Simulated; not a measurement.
Question: Cr₃Si (A15 (Cr3Si type), Pm-3n) is relaxed with r²SCAN in a plane-wave PAW code. What lattice parameters of the conventional cell result?

Answer: a = 4.480 Å.

Question: Is it a metal or does it have a gap at this level?

Answer: No gap at this level.

The cell was relaxed with r²SCAN under the symmetry of its start; of distortions, only those at the zone centre were tested. The workflow began spin-polarised and lost its moments.

Potentials: the later of the program's two PAW sets.
